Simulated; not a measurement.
NaCl (rock salt, Fm-3m) at seven volumes, LDA (plane waves, PAW), scaled uniformly. One row is withheld.

| V (Å³/atom) | P (GPa) | gap on the k-mesh (eV) |
|---|---|---|
| 18.558 | 3.78 | 5.51 |
| 19.170 | 2.30 | 5.36 |
| 19.782 | 1.05 | 5.21 |
| 20.394 | 0.00 | 5.07 |
| 21.006 | ? | ? |
| 21.617 | -1.63 | 4.83 |
| 22.229 | -2.25 | 4.72 |

Q: Fit the shown pressures and predict the withheld one.

A: P = (3/2)B₀(x^(7/2) − x^(5/2))[1 + (3/4)(B′ − 4)(x − 1)] with x = (V₀/V)^(2/3). Least squares on the six rows gives V₀ = 20.394 Å³/atom, B₀ = 32.0 GPa, B′ = 4.73. At V = 21.006, x = 0.9805 and P = -0.88 GPa. The run itself gave -0.88 GPa.

Q: Do the same for the gap.

A: A parabola in y = ln(V/V₀) gives E_g = 5.07 + (-4.4)y + (3)y² eV; at y = 0.0296 that is 4.95 eV. The run gave 4.95 eV.

The LDA relaxation kept the symmetry of its start; phonons on a q-mesh show no instability.

Potentials: the later of the program's two PAW sets.
